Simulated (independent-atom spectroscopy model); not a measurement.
## Electron backscattering and penetration of BiPbBrO₂

Material: BiPbBrO₂, density 8.268 g/cm³ (from a DFT-relaxed cell). Simulated by single-scattering Monte Carlo in a thick homogeneous target (6000 tracks per energy, so values carry statistical noise): Dirac partial-wave elastic cross sections of free atoms and continuous slowing down by the Joy-Luo formula, without straggling or secondary electrons. Tracks are followed down to 3 % of the beam energy or 100 eV, whichever is larger.

Input settings:

```yaml
task: "sem"
elements: ["Bi", "Pb", "Br", "O"]
counts: [1, 1, 1, 2]
density: 8.268   # g/cm^3
beam_energy: [2, 15, 25]   # keV
tilt: 0   # deg
```

Beam tilt 0° from the normal.

```tsv
beam (keV)	backscatter coefficient	mean exit energy / beam energy	depth holding 99 % of tracks (nm)	median deposition depth (nm)	radius holding 90 % of exits (nm)
2	0.39	0.72	46	13	19
15	0.43	0.76	780	220	400
25	0.45	0.76	1700	490	880
```

Run: 1.3 s of CPU time on 1 thread of Intel(R) Xeon(R) Processor @ 2.60GHz (shared host), peak memory 0.87 GiB.
